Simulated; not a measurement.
Relaxed polymorphs of HfO₂. Computed with PBE (plane waves to 420 eV, PAW, scalar-relativistic). One row is withheld; estimate it from its structure type, its coordination and the trend of the others.

```csv
structure,coordination,E − E(first row) (eV/atom),V (Å³/atom),"gap (eV, no SOC)"
"P2₁/c, mP12",–,0.000,11.83,4.04
"P4₂/nmc, tP6",–,0.053,11.40,4.67
"Fm-3m, cF12, fluorite type","Hf 8 (cubic), O 4 (tetrahedral)",…,…,…
"Pca2₁, oP12",–,0.027,11.41,4.39
```

Problem. Some entries are withheld; supply them.

Solution. 
- Fm-3m, cF12, fluorite type, E − E(first row) (eV/atom): 0.090
- Fm-3m, cF12, fluorite type, V (Å³/atom): 11.04
- Fm-3m, cF12, fluorite type, gap (eV, no SOC): 3.75

The withheld cell: Fm-3m (No. 225), cF12, fluorite type; a = b = c = 5.098 Å, α = β = γ = 90.00°; Hf 4a (0.000, 0.000, 0.000); O 8c (0.250, 0.250, 0.250). Coordination numbers (neighbours up to the widest gap in distance over summed covalent radii, below 1.35; n+m marks a second, longer set; metal–metal contacts left out).

Each run could gain symmetry but not lose that of its start, so entries can be saddle points. All four are known phases of HfO₂: P2₁/c is the monoclinic ground state (baddeleyite type), P4₂/nmc and Fm-3m are the tetragonal and cubic high-temperature phases, and Pca2₁ is the ferroelectric phase of thin films. Static energies at zero pressure. No spin polarisation in the result. Gaps of cells over 8 atoms come from the SCF mesh and high-symmetry points alone.
